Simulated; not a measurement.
C in space group P4_12_12 (No. 92; C on 4a, C on 8b) at seven volumes, r²SCAN (plane waves, PAW), shape and atoms relaxed at each. One row is withheld.

```csv
V (Å³/atom),P (GPa),gap on the k-mesh (eV)
5.105,46.09,5.51
5.273,?,?
5.441,13.20,5.43
5.610,0.00,5.38
5.778,-11.43,5.25
5.946,-21.30,5.12
6.115,-29.81,5.00
```

Fit the shown pressures and predict the withheld one.

P = (3/2)B₀(x^(7/2) − x^(5/2))[1 + (3/4)(B′ − 4)(x − 1)] with x = (V₀/V)^(2/3). Least squares on the six rows gives V₀ = 5.610 Å³/atom, B₀ = 408 GPa, B′ = 3.84. At V = 5.273, x = 1.0422 and P = 28.47 GPa. The run itself gave 28.46 GPa.

Do the same for the gap.

A parabola in y = ln(V/V₀) gives E_g = 5.36 + (-3.0)y + (-15)y² eV; at y = -0.0620 that is 5.49 eV. The run gave 5.47 eV.

The start of the workflow was typed in or built on a structure type; neither database checked (COD, Materials Project) lists it. It is not the phase usual at ambient conditions (space group No. 194, 227). Symmetry was held in the r²SCAN relaxation; whether a distortion lowers the energy is not shown. The volume moved by 26 % from the start of the relaxation.

Potentials: the earlier of the program's two PAW sets. The files were generated under PBE; for other functionals the program regenerates the frozen cores, and for LDA and PBEsol the local potential too.
